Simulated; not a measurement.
Input:

BaCSNCl:
```cif
data_C2Ba2Cl2N2S2
_chemical_formula_sum 'Ba2 C2 S2 N2 Cl2'
_space_group_name_H-M_alt 'P21/m'
_space_group_IT_number 11
_space_group_name_Hall '-P 2yb'
_cell_length_a 5.81132
_cell_length_b 4.57441
_cell_length_c 8.58079
_cell_angle_alpha 90.000
_cell_angle_beta 99.027
_cell_angle_gamma 90.000
loop_
_atom_site_label
_atom_site_type_symbol
_atom_site_symmetry_multiplicity
_atom_site_Wyckoff_symbol
_atom_site_fract_x
_atom_site_fract_y
_atom_site_fract_z
_atom_site_occupancy
Ba1 Ba 2 e 0.21086 0.25000 0.30132 1
C1 C 2 e 0.39287 0.25000 0.84619 1
S1 S 2 e 0.13395 0.25000 0.89718 1
N1 N 2 e 0.41892 0.75000 0.19024 1
Cl1 Cl 2 e 0.74794 0.25000 0.44856 1
```

This is the PBEsol-relaxed structure.

**Question.** All from DFT-PBEsol with PAW potentials, unless another level is named. Estimate the hole effective mass.

**Answer.** 1.3, 1.4, 12 mₑ (principal values).

**Question.** What about the gap with spin–orbit coupling?

**Answer.** 3.89 eV.

**Question.** Give the formation energy from the elements (no fitted shifts).

**Answer.** -1.11 eV/atom.

**Question.** Predict the weight of the conduction-edge state by species (Voronoi cells).

**Answer.** C 31 %, N 29 %, S 19 %, Ba 16 %, Cl 5 %.

Space group P2_1/m. The first step of the workflow began from a Materials Project structure, measured or hypothetical; the Crystallography Open Database files this formula in space group No. 11, but the cells were not matched. Whether it is the stable phase at ambient conditions was not checked. The PBEsol relaxation kept the symmetry of its start; its stability against distortions is not shown here. The references are the lowest solids computed at this level, not always the standard phases (solids in place of the gases). Scalar-relativistic: spin–orbit coupling is off unless named, which matters more the heavier the elements.

Potentials: the later of the program's two PAW sets.
